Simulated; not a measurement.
Input and command of a calculation (plane waves; scalar-relativistic PAW potentials unless the input names others):

```yaml
crystal:
  lattice:
    - [0.0, -7.9725594872, 0.0]
    - [-7.9725594872, 0.0, 0.0]
    - [3.9862797436, 3.9862797436, -5.732187226]
  atoms:
    - { symbol: Ca, position: [0.25, 0.2464392922, 0.5] }
    - { symbol: Ca, position: [0.75, 0.2682860574, 0.5] }
    - { symbol: Ca, position: [0.25, 0.7535607078, 0.5] }
    - { symbol: Ca, position: [0.75, 0.7317139426, 0.5] }
    - { symbol: Sn, position: [0.2552239286, 0.2575220451, 0.0150440903] }
    - { symbol: Sn, position: [0.7598201617, 0.2575220451, 0.0150440903] }
    - { symbol: Sn, position: [0.2447760714, 0.7424779549, -0.0150440903] }
    - { symbol: Sn, position: [0.7401798383, 0.7424779549, -0.0150440903] }
    - { symbol: F, position: [0.3709772327, 0.1209772327, 0.7419544654] }
    - { symbol: F, position: [0.8810694197, 0.6310694197, 0.7621388395] }
    - { symbol: F, position: [0.3671250349, 0.6171250349, 0.7342500698] }
    - { symbol: F, position: [0.75, 1.0, 0.5] }
    - { symbol: F, position: [0.1290227673, 0.8790227673, 0.2580455346] }
    - { symbol: F, position: [0.6189305803, 0.3689305803, 0.2378611605] }
    - { symbol: F, position: [0.1328749651, 0.3828749651, 0.2657499302] }
    - { symbol: F, position: [0.8755216197, 0.1515454617, 0.2623855608] }
    - { symbol: F, position: [0.3868639411, 0.1515454617, 0.2623855608] }
    - { symbol: F, position: [0.8755216197, 0.6108400991, 0.2623855608] }
    - { symbol: F, position: [0.3868639411, 0.6108400991, 0.2623855608] }
    - { symbol: F, position: [0.1131360589, 0.3891599009, 0.7376144392] }
    - { symbol: F, position: [0.6244783803, 0.3891599009, 0.7376144392] }
    - { symbol: F, position: [0.1131360589, 0.8484545383, 0.7376144392] }
    - { symbol: F, position: [0.6244783803, 0.8484545383, 0.7376144392] }
total_charge: 1
basis:
  ecutwfc: 420
kpoints:
  mp_grid: { grid: [4, 4, 4] }
hamiltonian:
  xc: pbe
  dispersio: d3bj
scf:
  occupations: { method: gaussian, width: 0.05 }
  max_iter: 50
output:
  forces: true
  eigenvalues: true
  stress: true
```

```bash
dft run input.yaml --threads 4 --pin off --max-ram 9216MiB --backend cpu --events-out ev --progress --plain --runs-dir out
```

Problem. Will this input run?

Solution. The program refuses it, because of a misspelt key (the key hamiltonian.dispersion typed as dispersio). With the key spelt rightly it is accepted.

Abridged log:
```
Error: YAML parse error: error: line 37 column 3: unknown field `dispersio`, expected one of xc, dispersion, noncollinear_xc, pseudopotentials, hubbard, deformation_potential_offset, integrals
  --> <input>:37:3
   |
35 | hamiltonian:
36 |   xc: pbe
37 |   dispersio: d3bj
   |   ^ unknown field `dispersio`, expected one of xc, dispersion, noncollinear_xc, pseudopotentials, hubbard, deformation_potential_offset, integrals
38 | scf:
39 |   occupations: { method: gaussian, width: 0.05 }
   |
```